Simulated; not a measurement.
A geometry of C away from equilibrium: step 2 of the relaxation of a relaxed C cell, doubled along one cell vector, shaken by Gaussian noise of σ = 0.08 Å a coordinate. Method: r2SCAN (plane waves to 500 eV, PAW, scalar-relativistic). Γ-centred k-mesh 6×11×11 on the run's cell (coarser than for final values), Fermi–Dirac smearing 0.05 eV.

```yaml
crystal:
  lattice:
    - [0.00148, 4.26422, 7.14098]
    - [1.23028, 0.00222, 3.56943]
    - [1.23510, 2.13311, -0.00034]
  atoms:
    - { symbol: C, position: [0.41779, 0.15123, 0.82732] }
    - { symbol: C, position: [0.92308, 0.13809, 0.84531] }
    - { symbol: C, position: [0.08405, 0.81747, 0.16861] }
    - { symbol: C, position: [0.58981, 0.81049, 0.17115] }
```

Which atoms carry the largest force, and which way does it point?

2.36 eV/Å, on C2 (atoms numbered as listed); on C2 its components are (0.20, -2.35, 0.18).

What is the pressure?

-1.5 GPa, compression positive.

How much energy per atom can still be gained by relaxing?

0.03 eV/atom; the path ends in R-3m (No. 166) (AFLOW prototype A_hR2_166_c (as in C)).

No spin polarisation in the result. Without a van der Waals term the distances between weakly bound units are poorly fixed.

Of the parent cell (Fmmm (No. 69)): it is a generated cell of C: the first start was made by placing the elements on the sites of a structure type, and the end was not matched to a known phase here, so it may be hypothetical. Known forms of C include space group No. 194, 227.
